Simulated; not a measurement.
La2O3 (bixbyite, Ia-3), r²SCAN in a plane-wave PAW code. The conduction-band minimum lies at Γ, with 1 equivalent valley. Second derivatives d²E/dk² of the lowest band at one valley (eV·Å²), along Cartesian directions:

| direction | d²E/dk² |
|---|---|
| [100] | 11.27 |
| [010] | 11.27 |
| [001] | 11.27 |
| [110] | 11.27 |
| [101] | 11.27 |
| [011] | 11.27 |

**Question.** Find the principal effective masses, the density-of-states mass and the conductivity mass.

**Answer.** Off-diagonal terms follow from H_xy = H[110] − (H_xx + H_yy)/2, and m*/mₑ = 7.620 eV·Å² over each eigenvalue: 0.68, 0.68, 0.68. One valley's DOS mass (m₁m₂m₃)^(1/3) = 0.68, conductivity mass 3/(Σ 1/mᵢ) = 0.68 mₑ.

**Question.** What effective density of states Nc follows at 300 K for parabolic valleys?

**Answer.** Nc = 2.509e19 × 1 × (0.68)^(3/2) ≈ 1.4e19 cm⁻³.

The first step of the workflow began from a Materials Project structure, measured or hypothetical; the Crystallography Open Database files this formula in space group No. 206, but the cells were not matched. It is not the phase usual at ambient conditions (space group No. 164). The r²SCAN relaxation kept the symmetry of its start; whether a distortion lowers the energy is not shown. Scalar-relativistic: spin–orbit coupling is off unless named, which matters more the heavier the elements.

Potentials: the earlier of the program's two PAW sets. The files were generated under PBE; for other functionals the program regenerates the frozen cores, and for LDA and PBEsol the local potential too.

Edges and masses are those of Kohn–Sham bands, whose gap is no quasiparticle gap.
